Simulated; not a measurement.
Molecular dynamics on a 2×2×1 supercell (16 atoms) of MgGeAs2 (ordering on zincblende), relaxed with r2SCAN. Forces come from PBE: a Langevin thermostat at fixed volume, 1300 K, steps of 2 fs. Classical nuclei, no spin polarisation; a few dozen steps show the first response, not equilibrium. The structure comes from a prototype and may be hypothetical.

```yaml
crystal:
  lattice:
    - [8.0541623871, 0.0, 0.0]
    - [0.0, 8.0541623871, 0.0]
    - [0.0, 0.0, 6.0778999237]
  atoms:
    - { symbol: Mg, position: [0.0, 0.0, 0.0] }
    - { symbol: As, position: [0.0, 0.25, 0.2642319121] }
    - { symbol: Ge, position: [0.25, 0.25, 0.5] }
    - { symbol: As, position: [0.25, 0.0, 0.7357680879] }
    - { symbol: Mg, position: [0.0, 0.5, 0.0] }
    - { symbol: As, position: [0.0, 0.75, 0.2642319121] }
    - { symbol: Ge, position: [0.25, 0.75, 0.5] }
    - { symbol: As, position: [0.25, 0.5, 0.7357680879] }
    - { symbol: Mg, position: [0.5, 0.0, 0.0] }
    - { symbol: As, position: [0.5, 0.25, 0.2642319121] }
    - { symbol: Ge, position: [0.75, 0.25, 0.5] }
    - { symbol: As, position: [0.75, 0.0, 0.7357680879] }
    - { symbol: Mg, position: [0.5, 0.5, 0.0] }
    - { symbol: As, position: [0.5, 0.75, 0.2642319121] }
    - { symbol: Ge, position: [0.75, 0.75, 0.5] }
    - { symbol: As, position: [0.75, 0.5, 0.7357680879] }
kpoints:
  mp_grid: { grid: [2, 2, 2] }
hamiltonian:
  xc: pbe
scf:
  occupations: { method: fermi_dirac, width: 0.112 }
md:
  ensemble: nvt_langevin
  temperature: 1300
  timestep: 2.0
  n_steps: 20
  initial_velocities: maxwell_boltzmann
  seed: 7713
```

Run as `dft run input.yaml --threads 4 --pin off --max-ram 3686MiB --backend cpu --events-out ev --progress --plain --runs-dir out`.

Question: What wall time did it need on 4 threads of Arm Neoverse V1, on a shared host, and what peak of host memory did it reach?

Answer: About 2.3 min, with a peak of 1.6 GiB.

```
step  t (fs)  T (K)  free energy F from step 0 (meV/atom)  kinetic energy (meV/atom)  largest force (eV/Å)
   0       0   1219                                   0.0                      157.5                  0.09
   1       2   1250                                   0.9                      161.6                  0.24
   2       4   1175                                   3.7                      151.9                  0.49
   3       6   1149                                   8.2                      148.5                  0.75
   4       8   1093                                  14.1                      141.3                  1.00
   5      10    999                                  20.7                      129.1                  1.23
   6      12    832                                  27.5                      107.6                  1.45
   7      14    758                                  34.4                       98.0                  1.66
   8      16    633                                  40.9                       81.8                  1.83
   9      18    636                                  47.1                       82.2                  1.99
  10      20    684                                  53.7                       88.4                  2.16
  11      22    694                                  60.8                       89.7                  2.30
  12      24    670                                  67.7                       86.6                  2.42
  13      26    631                                  73.9                       81.5                  2.49
  14      28    579                                  78.6                       74.9                  2.59
  15      30    568                                  81.7                       73.4                  2.68
  16      32    571                                  84.5                       73.8                  2.75
  17      34    586                                  87.2                       75.8                  2.79
  18      36    656                                  89.4                       84.8                  2.77
  19      38    766                                  91.5                       99.0                  2.70
  20      40    817                                  93.2                      105.6                  2.72
```

The temperature starts at 1219 K, is lowest at step 15 (568 K, 30 fs) and ends at 817 K. The thermostat hasn't had time to restore it. The atoms start on their lattice sites with kinetic energy alone, so much of it first passes into potential energy. By the last step the atoms have moved 0.20 Å in the root mean square, the drift of the whole cell taken out, 0.40 Å at most.

Positions (Å) and forces (eV/Å) at step 20:
```
Mg   0.076   0.382  -0.024     0.298  -0.967   0.386
As  -0.099   2.124   1.754     2.289   0.526  -1.372
Ge   2.091   1.853   3.069    -0.004   2.339  -1.062
As   2.079   0.099   4.477     0.191  -2.105   0.916
Mg  -0.021   3.954  -0.215    -0.476   0.425   1.184
As   0.042   6.140   1.536    -0.970  -0.161  -0.745
Ge   1.987   5.982   2.908    -0.082   0.669   0.750
As   1.941   4.117   4.456     0.827  -0.803  -0.661
Mg   4.149  -0.299  -0.068     0.268   0.930  -0.546
As   4.101   1.745   1.605    -0.043   0.709  -0.458
Ge   6.129   2.114   3.045    -2.295  -0.993   0.956
As   6.280   0.017   4.447    -1.110  -0.047  -0.210
Mg   3.984   3.965  -0.118    -0.387  -0.935   0.592
As   3.986   5.882   1.523    -0.021  -0.204   0.508
Ge   5.915   6.035   3.011     1.270   0.271  -0.217
As   5.941   4.042   4.458     0.247   0.344  -0.023
```
